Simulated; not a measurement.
# Calculated ¹⁷O NMR of the central transition for Na₄NbAlSi₃O₁₂

Cell: a computed structure from the Materials Project (it need not be an observed phase), atoms as given.

Space group R3c:H (No. 161); a = 9.0188, c = 21.9558 Å, γ = 120.00°.

```csv
site,Wyckoff,site symmetry,x,y,z
Na1,18b,1,0.3019,0.3431,0.5803
Na7,6a,3.,0.0000,0.0000,0.4944
Al,6a,3.,0.0000,0.0000,0.3533
Nb,6a,3.,0.0000,0.0000,0.6457
Si,18b,1,0.9596,0.3408,0.5863
O19,18b,1,0.1987,0.0339,0.3112
O25,18b,1,0.8001,0.9678,0.6918
O31,18b,1,0.0247,0.8406,0.4116
O37,18b,1,0.9745,0.1637,0.5877
```

One atom of each set is listed; the run and its k-mesh use a cell of 42 atoms with edges of 8.98, 8.98, 8.98 Å.

Computed with an electronic-structure code: DFT, r2SCAN, plane waves and PAW, scalar-relativistic, 500 eV cutoff, Γ-centred 3×3×3 k-points, Fermi–Dirac smearing 0.02 eV.

¹⁷O has I = 5/2 and Q = -25.58 mb (Pyykkö 2018); at 16.4 T its Larmor frequency is ν₀ = 94.7 MHz. Only the quadrupole interaction is simulated: positions count from each site's isotropic chemical shift, and J coupling is left out, as are shift anisotropy and dipolar coupling, which fast spinning averages.

Task: What does the ¹⁷O spectrum (fast magic-angle spinning) show for each site?

Result: 

```tsv
site	first shell	C_Q (MHz)	η	P_Q (MHz)	δ_QIS (ppm)	breadth (kHz)
O19	1 Si at 1.62 Å, 1 Al at 1.90 Å, angle 152°; also 2 Na at 2.52–2.95 Å	-4.27	0.14	4.28	-12.3	2.59
O25	1 Si at 1.67 Å, 1 Nb at 1.96 Å, angle 151°; also 3 Na at 2.75–3.33 Å	-3.18	0.17	3.19	-6.81	1.45
O31	1 Si at 1.63 Å, 1 Al at 2.02 Å, angle 147°; also 3 Na at 2.37–2.48 Å	-4.17	0.30	4.23	-12.0	2.61
O37	1 Si at 1.67 Å, 1 Nb at 2.05 Å, angle 142°; also 3 Na at 2.52–2.60 Å	-3.51	0.07	3.51	-8.25	1.71
```

δ_QIS = −(ν_Q²/30ν₀²)[I(I+1) − 3/4](1 + η²/3) × 10⁶ ppm with ν_Q = 3|C_Q|/[2I(2I−1)]; it falls as 1/B₀² in ppm, and the breadth as 1/B₀ in kHz.

At O25, O31 and O37 V_zz points along the shorter of its two bonds, to Si (within 8°) in each case. At O19 V_zz runs parallel to the line that joins its two neighbours (within 5°).

At this cell the r2SCAN pressure is -7 GPa, so with r2SCAN the cell would shrink if it were relaxed. The entry's cell may itself be off. The largest force is 0.5 eV/Å, so the atoms aren't at the calculated equilibrium and relaxing them would move these values. Without spin–orbit coupling (the program notes it for Nb) the gradients can shift by some per cent, and by up to a factor of two, as the program warns.

Timing: a run of the calculation behind this (42 atoms in its input) took 2.2 min of wall time on one thread of Intel Xeon Platinum 8488C (Sapphire Rapids). The command was `dft run input.yaml --threads 1 --pin off --max-ram 2560MiB --backend cpu --events-out ev --progress --plain --runs-dir out`. The host was shared with other jobs. The program was a development build.
